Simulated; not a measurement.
One crystal and one scan (energy against volume) at two levels, r2SCAN (plane waves to 500 eV, PAW, scalar-relativistic) and PBE (plane waves to 420 eV, PAW, scalar-relativistic), each from its own relaxed cell and on its own mesh. The cell shown is that of r2SCAN.

CdSiP₂ (chalcopyrite)

```
CdSiP2
1.0
   -2.84718     2.84718     5.24082
    2.84718    -2.84718     5.24082
    2.84718     2.84718    -5.24082
Cd Si P
2 2 4
Direct
  0.75000   0.25000   0.50000
  0.00000   0.00000   0.00000
  0.25000   0.75000   0.50000
  0.50000   0.50000   0.00000
  0.17117   0.12500   0.54617
  0.57883   0.62500   0.45383
  0.37500   0.82883   0.95383
  0.87500   0.42117   0.04617
```

The volume is varied about the relaxed value V₀ at fixed cell shape. The atoms relax within the cell's symmetry.

E stands for the smeared free energy. CdSiP2 was relaxed with its symmetry unable to fall. Relaxed CdSiP2 has the space group of a phase filed in the COD or a table of measured cells, and wasn't matched to it further. With the shape held, the modulus is that of even scaling; a crystal free to change shape is softer. Percentages come from the unrounded values.

Results of r2SCAN:

Lattice constant a (Å): 5.694
Lattice constant c (Å): 10.48
Relaxed volume (Å³/atom): 21.24
Band gap of the relaxed cell, no spin-orbit coupling (eV): 1.60
Bulk modulus at fixed cell shape B₀ (third-order Birch-Murnaghan fit) (GPa): 82.9
Pressure derivative B₀′ (fit): 4.4

Estimate the PBE values.


```json
[
 {"quantity": "Lattice constant a (Å)", "PBE": "5.724", "r2SCAN − PBE": "-0.030 (-0.5 %)"},
 {"quantity": "Lattice constant c (Å)", "PBE": "10.58", "r2SCAN − PBE": "-0.10 (-1.0 %)"},
 {"quantity": "Relaxed volume (Å³/atom)", "PBE": "21.67", "r2SCAN − PBE": "-0.43 (-2.0 %)"},
 {"quantity": "Band gap of the relaxed cell, no spin-orbit coupling (eV)", "PBE": "1.42", "r2SCAN − PBE": "+0.18 (+13 %)"},
 {"quantity": "Bulk modulus at fixed cell shape B₀ (third-order Birch-Murnaghan fit) (GPa)", "PBE": "74.6", "r2SCAN − PBE": "+8.3 (+11 %)"},
 {"quantity": "Pressure derivative B₀′ (fit)", "PBE": "4.6", "r2SCAN − PBE": "-0.2 (-3 %)"}
]
```

r2SCAN gives the higher value for: band gap of the relaxed cell, no spin-orbit coupling; bulk modulus at fixed cell shape B₀. r2SCAN gives the lower value for: lattice constant a; lattice constant c; relaxed volume. Neither level is exact: the differences show how much the result hangs on the functional.

(A scan under strain: stresses follow from slopes of the energy per volume, elastic moduli from its curvatures.)
